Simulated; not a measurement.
Consider the following.

BaGaSiH:
```cif
data_HBaGaSi
_chemical_formula_sum 'Ba1 Ga1 Si1 H1'
_space_group_name_H-M_alt 'P3m1'
_space_group_IT_number 156
_space_group_name_Hall 'P 3 -2"'
_cell_length_a 4.27198
_cell_length_b 4.27198
_cell_length_c 5.25690
_cell_angle_alpha 90.000
_cell_angle_beta 90.000
_cell_angle_gamma 120.000
loop_
_atom_site_label
_atom_site_type_symbol
_atom_site_symmetry_multiplicity
_atom_site_Wyckoff_symbol
_atom_site_fract_x
_atom_site_fract_y
_atom_site_fract_z
_atom_site_occupancy
Ba1 Ba 1 a 0.00000 0.00000 0.00094 1
Ga1 Ga 1 c 0.66667 0.33333 0.54300 1
Si1 Si 1 b 0.33333 0.66667 0.45768 1
H1 H 1 c 0.66667 0.33333 0.87208 1
```

This is the r²SCAN-relaxed structure.

Question: All from r²SCAN (plane waves, PAW), unless another level is named. Give the smallest direct gap on the standard path.

Answer: 1.29 eV.

Question: Give the HSE06 gap on the r²SCAN cell.

Answer: 1.00 eV.

Question: And the electron effective mass?

Answer: 0.19, 0.43, 11 mₑ (principal values).

Question: What about the weight of the conduction-edge state by species (Voronoi cells)?

Answer: Ga 33 %, Si 31 %, Ba 24 %, H 11 %.

Question: Give the valence-band maximum.

Answer: on the H–A line, 95 % of the way from H.

The workflow started from a Materials Project entry (that database holds measured and hypothetical structures alike); the Crystallography Open Database files this formula in space group No. 156, but the cells were not matched. Whether it is the stable phase at ambient conditions was not checked. Symmetry was held in the r²SCAN relaxation; its stability against distortions is not shown here. Scalar-relativistic: spin–orbit coupling is off unless named, which matters more the heavier the elements.

Potentials: the later of the program's two PAW sets.
